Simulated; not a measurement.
CaGaGeH:
```
CELL_PARAMETERS angstrom
      4.15333     0.00000     0.00000
     -2.07667     3.59689     0.00000
      0.00000     0.00000     4.78969
ATOMIC_POSITIONS crystal
  Ca 0.33333 0.66667 0.99965
  Ga 0.00000 0.00000 0.56464
  Ge 0.66667 0.33333 0.42473
  H  0.00000 0.00000 0.92978
```

Relaxed with PBE. Special points in fractions of this cell's reciprocal vectors: Γ (0.000, 0.000, 0.000); M (0.500, 0.000, 0.000); K (0.333, 0.333, 0.000); A (0.000, 0.000, 0.500); L (0.500, 0.000, 0.500); H (0.333, 0.333, 0.500).

Q: List the band energies nearest the valence-band maximum at these points for the unnamed program at the PBE level (PAW).

A: In eV from the valence-band maximum; about four levels below and three above (degenerate sets whole), none deeper than 8.9 eV; points with the same levels are listed once.

```tsv
k	below	above
Γ	-4.99 -2.23 -0.64 -0.64	0.95 3.15 3.15
M	-7.42 -3.42 -1.82 -1.02	0.49 1.45 2.35
K	-7.68 -4.10 -2.93 -0.86	0.61 2.22 3.25
A	-6.90 -0.03 -0.03 0.00	0.80 1.55 1.55
L	-6.85 -4.92 -2.19 -2.02	1.25 2.63 3.58
H	-7.24 -4.74 -3.52 -1.93	1.65 3.30 3.63
```

Space group P3m1. The first step of the workflow began from a Materials Project structure, measured or hypothetical; the Crystallography Open Database files this formula in space group No. 156, but the cells were not matched. Its standing as an ambient phase is unchecked. Symmetry was held in the PBE relaxation; whether a distortion lowers the energy is not shown. Spin–orbit coupling is left out wherever it is not named.

Potentials: the later of the program's two PAW sets.
